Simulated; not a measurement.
# What DFT gives for LaP

```xyz
2
Lattice="0.0000 2.9775 2.9775 2.9775 0.0000 2.9775 2.9775 2.9775 0.0000" Properties=species:S:1:pos:R:3 pbc="T T T"
La    0.0000    0.0000    0.0000
P     2.9775    2.9775    2.9775
```

Single point with r2SCAN, no spin polarisation. Cutoff 500 eV, PAW datasets, 10×10×10 Γ-centred k mesh, fermi-dirac filling (width 0.1026 eV).

**Stress.** The pressure is 4.9 GPa (compression positive), so with the atoms held at these fractions the cell would first expand.
**Contacts.** La–P at 2.98 Å: least valence density 0.25 e/Å³ and ELF 0.25 there. Both are smooth PAW fields, read partly inside the augmentation spheres.
**Charges.** Bader charges in e: La +1.69, P -1.69. In the mean La gives up most and P takes most.
**Formation energy.** -1.80 eV an atom against the elements' usual phases (free molecules for gases, crystals otherwise, with no correction for O₂ or N₂), so it is bound against them; other compounds may still compete. Relaxing would lower it.
**Electronic structure.** It is a semimetal on this mesh, with about 0.039 states/eV a cell as the mean within 0.25 eV of the Fermi level, mostly La d (45 %) and P p (45 %).
**Forces.** The forces vanish by the symmetry of the sites.

Origin: a known structure type with other elements, at an estimated volume, so it need not be a known compound. Caveats: f levels without a U or exact exchange are poorly placed.

Cost: the run behind this (2 atoms in its input) needed 9.7 s of wall time on one thread (processor not recorded). The program was a development build.
